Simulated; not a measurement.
Polymorphs of WC, each relaxed with the unnamed program at the r²SCAN level (PAW):

A: rock salt (Fm-3m)
a = 4.3655 Å, b = 4.3655 Å, c = 4.3655 Å, α = 90.00°, β = 90.00°, γ = 90.00°

```tsv
atom	site	symmetry	x	y	z
W	4a	m-3m	0.0000	0.0000	0.0000
C	4b	m-3m	0.5000	0.5000	0.5000
```

B: Pm-3m
a = b = c = 4.2044 Å, α = β = γ = 90.00°

```json
[
 {"atom": "W", "site": "3c", "symmetry": "4/mm.m", "x": "0.0000", "y": "0.5000", "z": "0.5000"},
 {"atom": "C", "site": "3d", "symmetry": "4/mm.m", "x": "0.0000", "y": "0.0000", "z": "0.5000"}
]
```

C: CsCl type (Pm-3m)
a = 2.7161 Å, b = 2.7161 Å, c = 2.7161 Å, α = 90.00°, β = 90.00°, γ = 90.00°

| atom | site | symmetry | x | y | z |
|---|---|---|---|---|---|
| W | 1a | m-3m | 0.0000 | 0.0000 | 0.0000 |
| C | 1b | m-3m | 0.5000 | 0.5000 | 0.5000 |

Task: Rank these by energy per atom at 0 K (lowest first), as r²SCAN gives it.

Result: A (+0 meV/atom), B (+372 meV/atom), C (+471 meV/atom)

Constructed cells (a structure type filled with these elements, in neither database checked): C. Typed or built starts, not in the databases checked: B. Not the usual ambient phase: A; B; C. All cells were relaxed under the symmetry of their starts (and spin orders); stability against distortions was not tested throughout. Named crystals with no word on spin ran without spin polarisation. Scalar-relativistic: spin–orbit coupling is off unless named, which matters more the heavier the elements.

Energies hold the estimated change up to a 700 eV cutoff; steps of a few meV lie near the error of the meshes.

Potentials: the earlier of the program's two PAW sets. The files were generated under PBE; for other functionals the program regenerates the frozen cores, and for LDA and PBEsol the local potential too.
